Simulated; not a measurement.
NaCuO₂ (space group C2/m)

```xyz
4
Lattice="3.1941 -1.3646 0.0000 3.1941 1.3646 0.0000 -3.1074 0.0000 5.2224" Properties=species:S:1:pos:R:3 pbc="T T T"
Na    -1.5537     0.0000     2.6112
Cu     0.0000     0.0000     0.0000
O      2.9239     0.0000     1.1856
O      0.3570     0.0000     4.0368
```

The volume is varied about the relaxed value V₀ at fixed cell shape. The atoms relax within the cell's symmetry.

The numbers are results of r2SCAN (plane waves to 500 eV, PAW, scalar-relativistic), not measurements. k mesh 13×13×7 (Γ-centred), Fermi-Dirac smearing 0.05 eV. E stands for the smeared free energy. Compression counts positive. With the shape held, the modulus is that of even scaling; a crystal free to change shape is softer. NaCuO2 is run without spin polarisation and with no Hubbard U. NaCuO2 was relaxed with its symmetry unable to fall. The zero of ΔE is the relaxed starting cell.

| V (Å³/atom) | ΔE (meV/atom) |
|---|---|
| 9.561 | 117.6 |
| 10.016 | 60.5 |
| 10.471 | 24.7 |
| 10.926 | withheld |
| 11.382 | 0.0 |
| 11.837 | 4.9 |
| 12.292 | 18.2 |
| 12.747 | 38.2 |
| 13.203 | 63.6 |

**Question.** Fit a third-order Birch-Murnaghan form (E₀, V₀, B₀, B₀′ free) to the given rows and predict ΔE at V = 10.926.

**Answer.** Least squares on the 8 given rows: ΔE = E₀ + (9V₀B₀/16)·y²·[2 + (B₀′ − 4)y], y = (V₀/V)^(2/3) − 1, with V₀ = 11.381 Å³/atom, B₀ = 92.79 GPa (160.2 GPa = 1 eV/Å³; the term in eV is multiplied by 1000), B₀′ = 4.73, E₀ = -0.01 meV/atom; root-mean-square residual 0.02 meV/atom. At 10.926 the fit gives 5.7 meV/atom; the calculation gives 5.7 meV/atom, the same to the digits shown. For the pressure the fit gives 4.2 GPa against the computed 4.2 GPa.

(Under strain, the slope of the energy per volume gives the stress and its curvature an elastic modulus.)
